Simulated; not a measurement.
SrZnAsF:
Space group P4/nmm, origin choice 1 (No. 129); a = b = 4.0983 Å, c = 9.1209 Å, α = β = γ = 90.00°

| atom | site | symmetry | x | y | z |
|---|---|---|---|---|---|
| Sr | 2c | 4mm | 0.5000 | 0.0000 | 0.1533 |
| Zn | 2b | -4m2 | 0.5000 | 0.5000 | 0.5000 |
| As | 2c | 4mm | 0.0000 | 0.5000 | 0.3317 |
| F | 2a | -4m2 | 0.0000 | 0.0000 | 0.0000 |

Relaxed at zero pressure with r²SCAN in a plane-wave PAW code.

The volume is raised by 3 % and shape and atoms relax at that volume. What pressure results, and how do the axes share the change?

-1.6 GPa; a 0.8 %, b 0.8 %, c 1.4 %; the energy rises by 3 meV/atom.

The gap sampled on the k-mesh is 1.07 eV before. And after?

1.06 eV.

Give the new structure.


Space group P4/nmm, origin choice 1 (No. 129); a = b = 4.1307 Å, c = 9.2479 Å, α = β = γ = 90.00°

```
atom  site  symmetry       x       y       z
----  ----  --------  ------  ------  ------
Sr      2c       4mm  0.5000  0.0000  0.1520
Zn      2b      -4m2  0.5000  0.5000  0.5000
As      2c       4mm  0.0000  0.5000  0.3337
F       2a      -4m2  0.0000  0.0000  0.0000
```

The phase is kept; no other phase was compared at this pressure.

The first step of the workflow began from a Materials Project structure, measured or hypothetical; the Crystallography Open Database copy checked does not list it. Its standing as an ambient phase is unchecked. The r²SCAN relaxation kept the symmetry of its start; its stability against distortions is not shown here. Scalar-relativistic: spin–orbit coupling is off unless named, which matters more the heavier the elements.

Potentials: the later of the program's two PAW sets.
